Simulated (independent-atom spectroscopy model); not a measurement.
X-ray reflectivity of Pd / SiO₂

Calculated: specular X-ray reflectivity by Parratt recursion with Névot-Croce roughness and Henke factors; no beam divergence or background; θ is the grazing angle of incidence, not 2θ. Photon energy 8047.8 eV; layers from the top.

| layer | density (g/cm³) | thickness (nm) | roughness of its top (nm) |
| --- | --- | --- | --- |
| Pd | 10.9 | 2.64 | 0.79 |
| SiO₂ | 2.2 | substrate | 0.38 |

(θ (°), log₁₀ R): (0.100, -0.02), (0.150, -0.04), (0.200, -0.06), (0.250, -0.35), (0.300, -0.53), (0.350, -0.68), (0.400, -0.82), (0.450, -0.95), (0.500, -1.08), (0.550, -1.20), (0.600, -1.32), (0.650, -1.44), (0.700, -1.56), (0.750, -1.68), (0.800, -1.81), (0.850, -1.93), (0.900, -2.06), (0.950, -2.19), (1.000, -2.33), (1.050, -2.47), (1.100, -2.62), (1.150, -2.77), (1.200, -2.93), (1.250, -3.09), (1.300, -3.26), (1.350, -3.43), (1.400, -3.61), (1.450, -3.79), (1.500, -3.96), (1.550, -4.12), (1.600, -4.26), (1.650, -4.37), (1.700, -4.44), (1.750, -4.48), (1.800, -4.51), (1.850, -4.53), (1.900, -4.55), (1.950, -4.57), (2.000, -4.60), (2.050, -4.63), (2.100, -4.67), (2.150, -4.71), (2.200, -4.76), (2.250, -4.82), (2.300, -4.87), (2.350, -4.94), (2.400, -5.00), (2.450, -5.07), (2.500, -5.14), (2.550, -5.21)

The reflectivity stays below one half from 0.25° on. Away from its ends the grid shows no minima deeper than 0.02 in log₁₀ R, and log₁₀ R is -5.2 at 2.55°.
